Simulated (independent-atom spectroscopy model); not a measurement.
**KBaBiWO₆: microprobe k-ratios**

Material: KBaBiWO₆, density 6.951 g/cm³ (from a DFT-relaxed cell). k-ratios are calculated against notional pure-element standards by Monte Carlo with 8000 tracks; absorption is included, secondary fluorescence is not, and H to Be give no line. Absorption of lines under 1 keV comes from tables that are poor there, so their k-ratios are uncertain by tens of per cent; lines near an edge of the matrix are ill-defined too.

Beam 20 keV at normal incidence, take-off angle 40°.

| line | mass share (%) | k-ratio | k / mass fraction | escaping fraction | mean depth (nm) |
| --- | --- | --- | --- | --- | --- |
| K Kα | 5.9 | 0.0479 | 0.82 | 0.64 | 390 |
| Ba Lα | 20.6 | 0.173 | 0.84 | 0.79 | 370 |
| Bi Mα | 31.4 | 0.232 | 0.74 | 0.58 | 400 |
| W Lα | 27.6 | 0.245 | 0.89 | 0.95 | 290 |
| O Kα | 14.4 | 0.0496 | 0.34 | 0.14 | 450 |

Run: 0.88 s of CPU time on 1 thread of Intel(R) Xeon(R) Processor @ 2.60GHz (shared host), peak memory 0.87 GiB. The time includes the standards where they had not yet been cached.
